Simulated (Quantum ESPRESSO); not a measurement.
Field gradients of RbAlF$_{4}$ from a PBE PAW density (pw.x of a modified build of Quantum ESPRESSO, JTH datasets) with the all-electron reconstruction of Petrilli and co-workers. The input of pw.x:

```
&CONTROL
  calculation = 'scf'
  prefix = 'x'
  pseudo_dir = './pseudo'
  outdir = './out'
  tprnfor = .true.
/
&SYSTEM
  ibrav = 0
  nat = 6
  ntyp = 3
  ecutwfc = 45
  ecutrho = 180
  occupations = 'fixed'
  nbnd = 24
/
&ELECTRONS
  conv_thr = 1e-11
/
ATOMIC_SPECIES
Rb 85.468 Rb.GGA_PBE-JTH.UPF
Al 26.982 Al.GGA_PBE-JTH.UPF
F 18.998 F.GGA_PBE-JTH.UPF
CELL_PARAMETERS angstrom
    3.646620000000     0.000000000000     0.000000000000
    0.000000000000     3.646620000000     0.000000000000
    0.000000000000     0.000000000000     6.273320000000
ATOMIC_POSITIONS crystal
Rb     0.000000000000     0.000000000000     0.000000000000
Al     0.500000000000     0.500000000000     0.500000000000
F      0.500000000000     0.500000000000     0.781630000000
F      0.500000000000     0.500000000000     0.218370000000
F      0.500000000000     0.000000000000     0.500000000000
F      0.000000000000     0.500000000000     0.500000000000
K_POINTS automatic
6 6 4 0 0 0
```
The cell comes from the Materials Project (a computed structure). It is RbAlF4 in P4/mmm; whether this form has been observed was not checked. Stability against distortions was not tested. Forces on the atoms reach 0.30 eV/Å at this level.

Vzz is the sum of three terms, each taken along its main axis: the smooth valence density, the ions (nucleus and frozen core) with the augmentation charges of all other spheres, and the all-electron minus smooth density in the atom's own sphere. The split hangs on the datasets.  Cores are frozen. Against all-electron runs on small test molecules, this scheme's |Vzz| missed by −7 % on Al, −6 to +4 % (−29 % in KF) on F. Rb had no test against all-electron runs.

| site | smooth valence density | ions and other spheres | own sphere | Vzz (a.u.) |
|---|---|---|---|---|
| Rb (atom 1) | 0.021 | -0.019 | (withheld) | (withheld) |
| Al (atom 2) | -0.074 | 0.035 | (withheld) | (withheld) |
| F1 (atoms 3, 4) | -0.110 | 0.224 | (withheld) | (withheld) |
| F2 (atoms 5, 6) | -0.197 | 0.415 | (withheld) | (withheld) |

**Question.** Fill in the missing entries.

**Answer.** 
- Rb (atom 1), own sphere: 0.093
- Rb (atom 1), Vzz (a.u.): 0.095
- Al (atom 2), own sphere: -0.240
- Al (atom 2), Vzz (a.u.): -0.280
- F1 (atoms 3, 4), own sphere: 0.504
- F1 (atoms 3, 4), Vzz (a.u.): 0.619
- F2 (atoms 5, 6), own sphere: 0.997
- F2 (atoms 5, 6), Vzz (a.u.): 1.215
